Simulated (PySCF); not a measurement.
## What different calculations give for C2H5Cd+ (SMILES C[CH2][Cd+])

```json
[
 {"quantity": "highest occupied level", "value": "-14.33 eV", "level": "HF/def2-TZVPD, PySCF", "conditions": "[1]"},
 {"quantity": "highest occupied level", "value": "-14.12 eV", "level": "HF/def2-TZVPD, PySCF", "conditions": "[2]"},
 {"quantity": "highest occupied level", "value": "-12.16 eV", "level": "PBE/def2-TZVPD, PySCF", "conditions": "[2]"},
 {"quantity": "mean static polarisability", "value": "66.6 bohr³", "level": "HF/def2-TZVPD, PySCF", "conditions": "[2]"},
 {"quantity": "mean static polarisability", "value": "63.2 bohr³", "level": "HF/def2-TZVPD, PySCF", "conditions": "[1]"},
 {"quantity": "mean static polarisability", "value": "61.0 bohr³", "level": "PBE/def2-TZVPD, PySCF", "conditions": "[2]"},
 {"quantity": "orbital gap", "value": "8.82 eV", "level": "HF/def2-TZVPD, PySCF", "conditions": "[1]"},
 {"quantity": "orbital gap", "value": "8.64 eV", "level": "HF/def2-TZVPD, PySCF", "conditions": "[2]"},
 {"quantity": "orbital gap", "value": "2.77 eV", "level": "PBE/def2-TZVPD, PySCF", "conditions": "[2]"}
]
```

[1] gas phase, geometry PBE0-D3(BJ)/def2-TZVP. [2] gas phase, geometry B3LYP-D3(BJ)/def2-TZVP.

Levels differ between rows, so values are not all on one footing.
